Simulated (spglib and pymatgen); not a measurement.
Space group P-3m1 (No. 164); a = b = 3.8814 Å, c = 6.4235 Å, α = β = 90.00°, γ = 120.00°

| atom | site | symmetry | x | y | z |
|---|---|---|---|---|---|
| Ti | 1a | -3m. | 0.0000 | 0.0000 | 0.0000 |
| Br | 2d | 3m. | 0.3333 | 0.6667 | 0.2349 |

**Question.** List the spots of the zero-order Laue zone for the beam along [110].

**Answer.** one of each Friedel pair, out to 0.69 1/Å (kinematic intensities, thin crystal, no double diffraction; above 0.5 % of the strongest):

```csv
hkl,g (1/Å),d (Å),I (%)
001,0.156,6.424,46
002,0.311,3.212,21
1 -1 1,0.336,2.978,100
1 -1 -1,0.336,2.978,15
1 -1 2,0.431,2.322,51
1 -1 -2,0.431,2.322,24
003,0.467,2.141,0.6
1 -1 3,0.554,1.806,2.5
1 -1 -3,0.554,1.806,53
2 -2 1,0.615,1.626,5.9
2 -2 -1,0.615,1.626,33
004,0.623,1.606,38
2 -2 2,0.672,1.489,9.6
2 -2 -2,0.672,1.489,20
1 -1 4,0.690,1.449,2.6
1 -1 -4,0.690,1.449,1.1
```

Structure: Materials Project mp-27785, relaxed with DFT. (spglib and pymatgen; tolerance 0.01 Å.)
